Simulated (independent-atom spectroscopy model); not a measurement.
Peak areas are calculated for a homogeneous solid (computed cross sections, dipole angular factors, TPP-2M paths, tabulated binding energies of the elements, no chemical shifts). The TPP-2M gap parameter is set to 0, which shortens the paths if the solid is an insulator. Listed are full shells bound by more than 14 eV, with kinetic energy above 150 eV and area above 1 % of the strongest (a doublet is listed only if both partners pass the cuts on binding and kinetic energy, and then whole if its stronger partner passes 1 %); Auger lines and the 2s levels of N, O and F are left out, and shallow levels are bands in real solids. Conditions: photon energy 1486.7 eV, 45° between source and analyser; density 6.778 g/cm³.

Question: Every element of the compound shows at least one peak. Which elements are present, and in what ratio?

```
binding energy (eV)  relative intensity
               41.7                26.7
               42.2                21.8
               74.1                10.0
              141.2                34.8
              146.2                18.1
              204.7                15.6
              574.1               100.0
              583.8                51.5
              696.0                43.3
```

In this model the signal per atom, relative to the largest, is 0.463 for the peak at 141.2, 1.00 for the peak at 574.1.

Answer: Cr₄As₃. Assignments: 41.7 As 3d, 42.2 Cr 3p, 74.1 Cr 3s, 141.2 As 3p3/2, 146.2 As 3p1/2, 204.7 As 3s, 574.1 Cr 2p3/2, 583.8 Cr 2p1/2, 696.0 Cr 2s. Intensity over signal per atom gives As 34.8/0.463 ≈ 75, Cr 100.0/1.00 ≈ 100, in the ratio 3 : 4.
